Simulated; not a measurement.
## AuCu3-type LaAg3

The computed numbers are results of PBE, scalar-relativistic (no spin polarisation) in a plane-wave PAW code at 420 eV, Γ-centred 8×8×8 mesh, 0.05 eV Gaussian smearing; PAW files: the program's generated set soft_2.

```xyz
4
Lattice="4.5790 0.0000 0.0000 0.0000 4.5790 0.0000 0.0000 0.0000 4.5790" Properties=species:S:1:pos:R:3 pbc="T T T"
La    0.0000    0.0000    0.0000
Ag    0.0000    2.2895    2.2895
Ag    2.2895    2.2895    0.0000
Ag    2.2895    0.0000    2.2895
```

The cell came from substitution into a structure type; no database entry of this phase was matched, which doesn't show that none exists.

The cell above was scaled in volume, its shape and atoms being fixed by the lattice's symmetry. Energies are counted from the cell above.

Cell and atoms are those of this level's equilibrium.

| V (Å³/atom) | ΔE (meV/atom) | P from the stress (GPa) |
| --- | --- | --- |
| 22.682 | 14.03 | 3.57 |
| 23.042 | 7.23 | 2.49 |
| 23.522 | 1.77 | 1.18 |
| 24.002 | 0.00 | 0.02 |
| 24.482 | 1.51 | -1.01 |
| 24.962 | 5.94 | -1.93 |
| 25.682 | 17.35 | -3.12 |
| 26.402 | 33.64 | -4.11 |

Task: Do the energies and the pressures agree? Compare −ΔE/ΔV between neighbouring points (1 meV/Å³ = 0.1602 GPa) with the mean of their pressures.

Result: 
```
interval (Å³/atom)  −ΔE/ΔV (GPa)  mean P (GPa)
    22.68 to 23.04           3.0           3.0
    23.04 to 23.52           1.8           1.8
    23.52 to 24.00           0.6           0.6
    24.00 to 24.48          -0.5          -0.5
    24.48 to 24.96          -1.5          -1.5
    24.96 to 25.68          -2.5          -2.5
    25.68 to 26.40          -3.6          -3.6
```
They differ by 0.01 GPa at most.

Task: What do the two routes give for V0, B0 and B0′?

Result: A third-order Birch–Murnaghan fit of the energies: V0 = 24.01 Å³/atom, B0 = 55 GPa, B0′ = 4.9. A polynomial of P in ln V, with B = −dP/d ln V at P = 0: V0 = 24.01 Å³/atom, B0 = 55 GPa, B0′ = 4.9.

B0·V0 = 54.6 GPa × 24.01 Å³ = 8.18 eV/atom sets the scale: near the minimum ΔE ≈ ½ B0 V0 x², with x = V/V0 − 1, and a pressure of 0.5 GPa squeezes the volume by about 1 %. At the ends of the curve: x = −5.5 % predicts 12.5 meV/atom and the run gives 14.0; x = +10.0 % predicts 40.5 meV/atom and the run gives 33.6. The curve is steeper than the parabola on the compressed side and flatter on the expanded side: the bulk modulus rises with pressure.

Spin–orbit coupling, which matters for such heavy elements, is left out. The run is a metal.

Cost: 8 of the runs behind this (PBE single point; inputs of 4 atoms) needed 3.4 to 24 s of wall time each (median 3.7 s), on 2 threads of Arm Neoverse V1. Launch command: `dft run input.yaml --threads 2 --pin off --max-ram 2662MiB --backend cpu --events-out ev --progress --plain --runs-dir out`. The hosts were shared, so the times are rough. The program was a development build.
